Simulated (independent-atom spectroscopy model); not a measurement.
Model calculation of the angle-resolved photoelectron peak ratio of a uniform film on a substrate, with effective attenuation lengths from TPP-2M inelastic mean free paths (nominal band gaps) corrected for elastic scattering by the single-scattering albedo, Dirac-Hartree-Slater cross sections, magic-angle geometry in the dipole approximation. Angles are from the surface normal. Film Hf (12.59 g/cm³) on Si (2.33 g/cm³), photon energy 9251.7 eV, peaks Hf 3p3/2 (film) and Si 1s (substrate).

Attenuation lengths: 8.51 nm for the film peak in the film, 8.81 nm for the substrate peak in the film and 12.1 nm in the substrate.

Task: The model is R = R∞·[1 − exp(−d/(L_f cos θ))]/exp(−d/(L_s cos θ)), with L_f and L_s the lengths of the film and substrate peaks in the film, and R∞ = 2.642 the ratio of the two bulk signals. How thick is the film?

| emission angle (°) | film/substrate ratio |
| --- | --- |
| 0 | 0.733 |
| 10 | 0.746 |
| 20 | 0.786 |
| 30 | 0.862 |
| 40 | 0.993 |
| 45 | 1.09 |
| 50 | 1.22 |
| 55 | 1.40 |

Result: d = 2.1 nm. At normal emission 1 − exp(−d/L_f) = 0.219 and exp(−d/L_s) = 0.788, which gives R ≈ 0.733.
